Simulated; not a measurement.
According to DFT-r²SCAN with PAW potentials, ZnS in the trigonal phase (P3m1; Pearson symbol hP16) relaxes to a = 3.808 Å, c = 24.935 Å. Zn on 1b has 4 nearest neighbours from 2.33 Å (tetrahedral); Zn on 1a has 4 nearest neighbours from 2.33 Å (tetrahedral); Zn on 1c has 4 nearest neighbours from 2.33 Å (tetrahedral); Zn on 1c has 4 nearest neighbours from 2.33 Å (tetrahedral). Against the elements it lies at -0.98 eV/atom, with no fitted shifts.

It is gapped at this level: 2.74 eV (direct). The valence maximum lies at Γ and the conduction minimum at Γ. HSE06 on the same cell gives 3.41 eV. The electron mass is 0.19, 0.20, 0.20 mₑ (principal values).

The bulk modulus is 784 kbar. Bader charges are Zn +0.96 to +0.97, S -0.97 to -0.96 e.

The first step of the workflow began from a Materials Project structure, measured or hypothetical; the Crystallography Open Database files this formula in space group No. 156, but the cells were not matched. It is not the phase usual at ambient conditions (space group No. 186, 216). The r²SCAN relaxation kept the symmetry of its start; whether a distortion lowers the energy is not shown. The references are the lowest solids computed at this level, not always the standard phases.

Potentials: the later of the program's two PAW sets.
